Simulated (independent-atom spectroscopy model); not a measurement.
# X-ray reflectivity of Ti / SiO₂

Simulated: specular X-ray reflectivity by Parratt recursion with Névot-Croce roughness and Henke factors; no beam divergence or background; θ is the grazing angle of incidence, not 2θ. Photon energy 8047.8 eV; layers from the top.

```
layer  density (g/cm³)  thickness (nm)  roughness of its top (nm)
   Ti             4.02            4.53                       0.55
 SiO₂              2.2       substrate                       0.96
```

(θ (°), log₁₀ R): (0.100, -0.03), (0.150, -0.05), (0.200, -0.09), (0.250, -0.68), (0.300, -1.00), (0.350, -1.24), (0.400, -1.46), (0.450, -1.66), (0.500, -1.85), (0.550, -2.05), (0.600, -2.24), (0.650, -2.45), (0.700, -2.66), (0.750, -2.87), (0.800, -3.09), (0.850, -3.31), (0.900, -3.52), (0.950, -3.71), (1.000, -3.85), (1.050, -3.95), (1.100, -4.02), (1.150, -4.08), (1.200, -4.13), (1.250, -4.18), (1.300, -4.25), (1.350, -4.32), (1.400, -4.41), (1.450, -4.50), (1.500, -4.60), (1.550, -4.71), (1.600, -4.82), (1.650, -4.94), (1.700, -5.06), (1.750, -5.18), (1.800, -5.29), (1.850, -5.40), (1.900, -5.50), (1.950, -5.60), (2.000, -5.69), (2.050, -5.78), (2.100, -5.87), (2.150, -5.96), (2.200, -6.05), (2.250, -6.15), (2.300, -6.24), (2.350, -6.34), (2.400, -6.44), (2.450, -6.54), (2.500, -6.64), (2.550, -6.75)

The reflectivity stays below one half from 0.25° on. Away from its ends the grid shows no minima deeper than 0.02 in log₁₀ R, and log₁₀ R is -6.7 at 2.55°.
